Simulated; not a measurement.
LiF:
```
CELL_PARAMETERS angstrom
      3.12032     0.00000     0.00000
     -1.56016     2.70228     0.00000
      0.00000     0.00000    26.00000
ATOMIC_POSITIONS crystal
  Li 0.33333 0.66667 0.50000
  F  0.66667 0.33333 0.50000
```
Free-standing layer in the xy plane with vacuum along z and no interaction between images.

Relaxed with PBE. Special points in fractions of this cell's reciprocal vectors: Γ (0.000, 0.000, 0.000); M (0.500, 0.000, 0.000); K (0.333, 0.333, 0.000).

Q: List the band energies nearest the valence-band maximum at these points for DFT-PBE with PAW potentials.

A: In eV from the valence-band maximum; up to four levels below and three above (degenerate sets whole), none deeper than 8.9 eV; … stands for higher levels left out, which here lie above the vacuum level and aren't bound to the layer; points with the same levels are listed once.

```tsv
k	below	above
Γ	-0.61 -0.15 -0.15	6.75 7.49 …
M	-1.12 -0.55 -0.06	…
K	-1.37 -0.47 0.00	…
```

Space group P-6m2 (flat honeycomb). The layer was typed in or built on a layer type; whether it exists free-standing was not checked. It is flat by the symmetry kept. The PBE relaxation kept the symmetry of its start; its stability against distortions is not shown here.

Potentials: the later of the program's two PAW sets.
